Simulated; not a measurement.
**Stability test of a Na3Cd cell**

Theory: DFT PBE, scalar-relativistic, plane waves, PAW. Cutoff 420 eV; k points 10×10×10 on the computed 4-atom cell (Γ-centred); Gaussian smearing, width 0.10 eV; no spin polarisation.

The cell below (4 atoms, Pm-3m (No. 221)) is relaxed within its symmetry. It is a trial structure, and others of Na3Cd can lie lower.

```yaml
crystal:
  lattice:
    - [4.95162, 0.00000, 0.00000]
    - [0.00000, 4.95162, 0.00000]
    - [0.00000, 0.00000, 4.95162]
  atoms:
    - { symbol: Na, position: [0.00000, 0.50000, 0.50000] }
    - { symbol: Na, position: [0.50000, 0.00000, 0.50000] }
    - { symbol: Na, position: [0.50000, 0.50000, 0.00000] }
    - { symbol: Cd, position: [0.00000, 0.00000, 0.00000] }
```

For the test a repeat of it with 8 atoms was strained at random by about 1.5 %, the atoms were moved at random (σ = 0.15 Å), and all was relaxed without symmetry on a coarse k mesh with 0.1 eV smearing.

For metals, differences of a few meV/atom aren't resolved.

Does it come back?

It returns to Pm-3m (No. 221), within 1 meV/atom of the start's energy. No instability shows in this cell, though one random start can't exclude a very soft mode.

Cost: 3 runs of about 8.3 core-minutes in all, on Arm Neoverse V2 (shared hosts).